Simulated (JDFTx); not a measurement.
An input for JDFTx (a modified build) (Ti2O(1 0 -1 0), linear PCM (GLSSA13), water, 1 M NaF; bohr, hartree) and the course of its log:

```
lattice \
  5.5824018857 0.0000000000 0.0000000000 \
  0.0000000000 9.1129018798 0.0000000000 \
  0.0000000000 0.0000000000 44.7865091536
coords-type Lattice
ion O 0.4642018410 0.0201829341 -0.1553959475 0
ion O 0.9642018410 0.0000000000 -0.0539727470 0
ion O 0.4642018410 0.0000000000 0.0539727470 0
ion O 0.9642018410 -0.0201829341 0.1553959475 0
ion Ti 0.9642018410 0.2244466132 -0.1266580061 0
ion Ti 0.4642018410 0.7300500000 -0.0899545780 0
ion Ti 0.4642018410 0.2699500000 -0.0179909160 0
ion Ti 0.9642018410 0.7300500000 0.0179909160 0
ion Ti 0.9642018410 0.2699500000 0.0899545780 0
ion Ti 0.4642018410 0.7755533868 0.1266580061 0
ion-species pseudo/o_pbe_v1.2.upf
ion-species pseudo/ti_pbe_v1.4.upf
elec-cutoff 20 100
elec-ex-corr gga-PBE
coulomb-interaction Slab 001
coulomb-truncation-embed 0 0 0
kpoint-folding 8 4 1
elec-smearing Fermi 0.01
elec-n-bands 64
target-mu -0.054756
electronic-scf nIterations 100 energyDiffThreshold 1e-07
fluid LinearPCM
pcm-variant GLSSA13
fluid-solvent H2O
fluid-cation Na+ 1
fluid-anion F- 1
fluid-minimize nIterations 400 knormThreshold 1e-12
wavefunction read f0.wfns
elec-initial-eigenvals f0.eigenvals
elec-initial-fillings read f0.fillings
fluid-initial-state f0.fluidState
dump-name f0_u0.$VAR
dump End State Ecomponents EigStats BandEigs Forces ElecDensity IonicPositions Fillings Kpoints Dtot FluidDebug BoundCharge FluidDensity
```

```
[one cycle in 5 is shown, and the last three; fluid-solver lines are left out]
	FillingsUpdate:  mu: -0.054756000  nElectrons: 102.956655
SCF: Cycle:  0   G: -396.840940542193437   dG: +1.254e+01   |Residual|: 4.679e-01   |deigs|: 4.685e-06
	FillingsUpdate:  mu: -0.054756000  nElectrons: 96.169767
SCF: Cycle:  5   G: -409.381632907455526   dG: -2.541e-02   |Residual|: 5.179e-02   |deigs|: 2.877e-03
	FillingsUpdate:  mu: -0.054756000  nElectrons: 96.552238
SCF: Cycle: 10   G: -409.359514926448526   dG: +2.285e-02   |Residual|: 2.769e-02   |deigs|: 1.055e-03
	FillingsUpdate:  mu: -0.054756000  nElectrons: 96.210994
SCF: Cycle: 15   G: -409.389019008002890   dG: -3.707e-04   |Residual|: 4.751e-03   |deigs|: 6.912e-04
	FillingsUpdate:  mu: -0.054756000  nElectrons: 96.318343
SCF: Cycle: 20   G: -409.389339661466522   dG: +3.777e-04   |Residual|: 2.837e-03   |deigs|: 3.388e-04
	FillingsUpdate:  mu: -0.054756000  nElectrons: 96.312777
SCF: Cycle: 25   G: -409.389949686139573   dG: -1.101e-04   |Residual|: 5.375e-04   |deigs|: 5.323e-04
	FillingsUpdate:  mu: -0.054756000  nElectrons: 96.254866
SCF: Cycle: 30   G: -409.389667882980689   dG: +4.223e-05   |Residual|: 1.135e-03   |deigs|: 5.316e-04
	FillingsUpdate:  mu: -0.054756000  nElectrons: 96.268565
SCF: Cycle: 35   G: -409.389736639353828   dG: -3.876e-06   |Residual|: 5.607e-04   |deigs|: 6.623e-05
	FillingsUpdate:  mu: -0.054756000  nElectrons: 96.298499
SCF: Cycle: 40   G: -409.389882753925519   dG: +3.650e-05   |Residual|: 3.702e-04   |deigs|: 2.063e-04
	FillingsUpdate:  mu: -0.054756000  nElectrons: 96.270302
SCF: Cycle: 45   G: -409.389743414134898   dG: +2.573e-05   |Residual|: 3.151e-04   |deigs|: 4.366e-04
	FillingsUpdate:  mu: -0.054756000  nElectrons: 96.280088
SCF: Cycle: 50   G: -409.389809316436413   dG: -1.646e-05   |Residual|: 1.883e-04   |deigs|: 1.821e-04
	FillingsUpdate:  mu: -0.054756000  nElectrons: 96.265326
SCF: Cycle: 55   G: -409.389706128266823   dG: +2.627e-05   |Residual|: 6.277e-04   |deigs|: 4.235e-04
	FillingsUpdate:  mu: -0.054756000  nElectrons: 96.282583
SCF: Cycle: 60   G: -409.389825320599641   dG: -1.221e-05   |Residual|: 2.112e-04   |deigs|: 1.119e-04
	FillingsUpdate:  mu: -0.054756000  nElectrons: 96.299460
SCF: Cycle: 65   G: -409.389906318963142   dG: -2.568e-05   |Residual|: 3.400e-04   |deigs|: 1.697e-04
	FillingsUpdate:  mu: -0.054756000  nElectrons: 96.286844
SCF: Cycle: 70   G: -409.389836043431046   dG: +1.085e-05   |Residual|: 2.090e-04   |deigs|: 8.609e-05
	FillingsUpdate:  mu: -0.054756000  nElectrons: 96.289851
SCF: Cycle: 75   G: -409.389857871538879   dG: +5.201e-06   |Residual|: 2.422e-04   |deigs|: 4.053e-05
	FillingsUpdate:  mu: -0.054756000  nElectrons: 96.285064
SCF: Cycle: 80   G: -409.389828610700306   dG: -8.776e-08   |Residual|: 1.818e-04   |deigs|: 3.121e-05
	FillingsUpdate:  mu: -0.054756000  nElectrons: 96.284839
SCF: Cycle: 85   G: -409.389829306320507   dG: -7.595e-06   |Residual|: 1.893e-04   |deigs|: 6.656e-05
	FillingsUpdate:  mu: -0.054756000  nElectrons: 96.286610
SCF: Cycle: 90   G: -409.389842819040155   dG: -5.659e-05   |Residual|: 2.465e-04   |deigs|: 4.936e-04
	FillingsUpdate:  mu: -0.054756000  nElectrons: 96.278361
SCF: Cycle: 95   G: -409.389792889126966   dG: +2.992e-05   |Residual|: 1.463e-04   |deigs|: 2.933e-04
	FillingsUpdate:  mu: -0.054756000  nElectrons: 96.277729
SCF: Cycle: 97   G: -409.389787117256503   dG: -6.351e-06   |Residual|: 1.211e-04   |deigs|: 9.378e-05
	FillingsUpdate:  mu: -0.054756000  nElectrons: 96.272014
SCF: Cycle: 98   G: -409.389754732710344   dG: +3.238e-05   |Residual|: 1.659e-04   |deigs|: 4.843e-04
	FillingsUpdate:  mu: -0.054756000  nElectrons: 96.272865
SCF: Cycle: 99   G: -409.389759759935089   dG: -5.027e-06   |Residual|: 1.508e-04   |deigs|: 9.155e-05
SCF: None of the convergence criteria satisfied after 100 iterations.
IonicMinimize: Iter:   0  G: -409.389759759935089  |grad|_K:  0.000e+00
IonicMinimize: Converged (|grad|_K<1.000000e-04).
```

This run gave no converged result. The electronic loop ended without meeting its threshold, so the last energy, electron count and forces aren't results.
